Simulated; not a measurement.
**Na single point**

input.yaml

```yaml
crystal:
  lattice:
    - [-1.896138, 1.868828, 1.536677]
    - [1.870071, -1.920331, 1.567569]
    - [1.903181, 1.927374, -1.59923]
  atoms:
    - { symbol: Na, position: [0.091563, 0.074338, 0.081201] }
kpoints:
  mp_grid: { grid: [7, 7, 7], shift: [0.5, 0.5, 0.5] }
magnetization:
  spin_polarized: false
scf:
  occupations: { method: cold, width: 0.1542 }
  lower_state_search: "off"
  max_iter: 200
hamiltonian:
  pseudopotentials: { kind: paw }
  xc: r2scan
basis:
  ecutwfc: 500
  fft_grid_basis: typed
output:
  forces: true
  stress: true
  eigenvalues: true
  bader: true
  populations: true
  elf: true
  write_potential: true
  volumetric_format: npy
  dos:
    e_range: [-12, 8]
    de: 0.05
    projected: { site_lists: { Na: [Na] } }
checkpoint:
  read: saved_state
```

The run starts from an earlier solution of this cell. 

Output (shortened):

```
SCF iter   1: F=—  Δρ=8.32e-4  dr2=1.78e-5  dr2_τ=1.65e-4
SCF iter   2: F=—  S|Δr|=    0.00e0  Δρ=4.30e-4  dr2=4.95e-6  dr2_τ=1.27e-5
SCF iter   3: F=—  S|Δr|=    0.00e0  Δρ=8.05e-5  dr2=3.88e-7  dr2_τ=2.69e-7
SCF iter   4: F=-1488.2532 eV  S|Δr|=    0.00e0  Δρ=1.32e-5  dr2=2.78e-8  dr2_τ=6.68e-9
Free energy (F): -1488.2532 eV
Harris-Foulkes:  -1488.2532 eV  (|F-HF|=4.21e-8)
Internal energy: -1488.2516 eV  (E = F + TS)
E sigma→0 (E₀):  -1488.2527 eV
Entropy (-TS):   -0.0017 eV (-1.654 meV/atom)
Fermi energy:    4.7209 eV
--- Per-component energies (eV) ---
  E_band       = -225.7453
  E_kinetic    = 121.6948
  E_local      = -1286.8393  (includes V_loc(G=0)·N_el)
  E_nonlocal   = 116.4636
  E_hartree    = 462.8651
  E_xc         = -36.6353
  E_vxc        = -54.8234  (∫ρ·V_xc dr)
  E_paw        = -267.6625  (= ΣΔE_a)
  E_vpaw       = -52.6564  (= ΣTr[D̂ρ^β])
  E_aug_tail   =  0.0000  (compensation charges beyond the density's cutoff)
  E_vtau       = 4.6795  (kinetic-family band-sum trace: ∫τ·v_τ [+ j·A + Jᵃ·Aᵃ] dr)
  E_ewald      = -598.1116
  E_core_change = -0.0263  (= ΣΔE_core)
  E_smearing   = -0.0017  (= −TS)
--- Stress (GPa, compression-positive) ---
       10.3203      -0.0125       0.0759
       -0.0125      10.3822       0.0207
        0.0759       0.0207      11.3380
  P = ⅓ Tr σ = 10.6802 GPa (106.802 kbar)
--- Löwdin populations: 1 site ---
  site symbol       q [e]
     0     Na      8.9498
  spilling = 0.0056 (of n_electrons = 9.0000)
```

Total energies depend on the potentials used, so only differences within one code and one set of settings carry meaning.

Origin: a cell with some sites substituted, so it need not be a known compound. Caveats: the k mesh is coarse if the cell is a metal; wide smearing.

Time and hardware: the run behind this took 18 s (wall time) on 2 threads (processor not recorded). The program was a development build.
